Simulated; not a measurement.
The calculation used DFT PBE, scalar-relativistic, plane waves, PAW, and for the lanthanide a 4f-in-core norm-conserving potential. Each cell gets a short relaxation within its symmetry: 630 eV, a coarse mesh through Γ, smearing of 0.2 eV, at most 16 steps to 0.08 eV/Å and 0.8 GPa. No spin polarisation. Energies are free energies per atom, good to about 0.1 eV/atom between metallic cells, end volumes are rough, and groups of ends are read at 0.1 Å.

Two unrelaxed guesses for Dy3AlC:

Cell 1.

```
Dy Al C
1.0
     3.10827    1.79456    2.55675
    -3.10827    1.79456    2.55675
     0.00000   -3.58912    2.55675
Dy Al C
3 1 1
Direct
  0.03653 0.60194 0.03653
  0.03653 0.03653 0.60194
  0.60194 0.03653 0.03653
  0.51564 0.51564 0.51564
  0.00105 0.00105 0.00105
```

Cell 2.

```
Dy Al C
1.0
     3.12974   -4.91514    0.00000
     3.12974    4.91514    0.00000
    -2.17080    0.00000    3.82074
Dy Al C
3 1 1
Direct
  0.00000 0.50000 0.00000
  0.50000 0.00000 0.00000
  0.50000 0.50000 0.00000
  0.00000 0.00000 0.50000
  0.50000 0.50000 0.50000
```

Question: Compare their energies before and after the relaxation.

Answer: As given, cell 2 is lower by 0.69 eV/atom. Relaxed, cell 1 is lower by 0.84 eV/atom, so the order turns round. Cell 1 goes from R3m at 17.1 Å³/atom to Pm-3m at 23.1 Å³/atom and gains 2.05 eV/atom. Cell 2 goes from C2/m at 23.5 Å³/atom to C2/m at 26.7 Å³/atom and gains 0.52 eV/atom. The closest pair in cell 1 goes from Dy–C at 1.77 Å to Dy–C at 2.44 Å. The closest pair in cell 2 goes from Dy–C at 2.20 Å to Dy–C at 2.34 Å. At the end: counting Al or Dy atoms around C (for each partner element, those within 1.25 times its shortest distance or 1.15 times the sum of covalent radii, where it is the nearest in units of that sum or under 1.3; a plus sign parts groups by distance over the sum of covalent radii), cell 1 has C 6 and cell 2 has C 2+4.

The lanthanide is trivalent by construction, without f bands, f moments or other valences.

Cost: of two of the runs behind this (PBE cell relaxation; inputs of 5 atoms), the shorter took 95 s of wall time and the longer 5 min, on one thread of Intel Xeon at 2.5 GHz (Skylake/Cascade Lake). Launch command: `dft run input.yaml --threads 1 --pin off --max-ram 2816MiB --backend cpu --events-out ev --progress --plain --runs-dir out`. The hosts were shared with other jobs. The program was a development build.
